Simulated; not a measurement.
A decomposition energy, worked out: CdBr

Level of theory: DFT PBE, scalar-relativistic, plane waves, PAW. Settings: cutoff 420 eV, Γ-centred meshes spaced at most about 0.3 Å⁻¹, and about 0.25 Å⁻¹ or finer for metals (2π included), Gaussian smearing. No spin polarisation.

Energies over the elements count from the elements' standard structures at the same level, with no fitted energy shifts. The references include crystalline Br.

All energies are static (0 K, no zero-point motion). No dispersion correction is applied, so the spacing and binding between layers, chains or molecules are poorly described (CdBr2 R-3m). In CdBr Fm-3m an odd number of electrons in the primitive cell allows no gap without spin; a larger cell or a magnetic state could open one. The reference form of Br is held partly by dispersion forces, which this level lacks.

A trial structure of CdBr (reached from: HoP type (Fm-3m); relaxed: space group Fm-3m (No. 225), a = 6.232 Å) has a formation energy of -0.328 eV/atom. At its composition the lowest mixture among the elements and 1 reference phase computed alike (others may be missing) consists of these:

```csv
phase,source,ΔE_f (eV/atom)
Cd (solid),element,-0.003
CdBr2 (R-3m),Materials Project,-0.887
```

The lowest database cell of Cd (-0.003) lies slightly below the reference, hence the non-zero entry.

Question: Write the balanced decomposition and find its energy per atom, per formula unit and per mole of formula units.

Answer: Balancing Cd and Br gives 2 CdBr → Cd + CdBr2. The left side holds 4 atoms, and the products take 1/4 (Cd) and 3/4 (CdBr2) of them. The mixture therefore lies at 1/4 × (-0.003) + 3/4 × (-0.887) = -0.666 eV/atom. The reaction energy is -0.666 − (-0.328) = -0.338 eV/atom. Times 2 atoms that is -0.676 eV per CdBr, and times 96.485 it is -65 kJ per mole of CdBr. Decomposition is downhill, so the trial structure is unstable against this mixture.
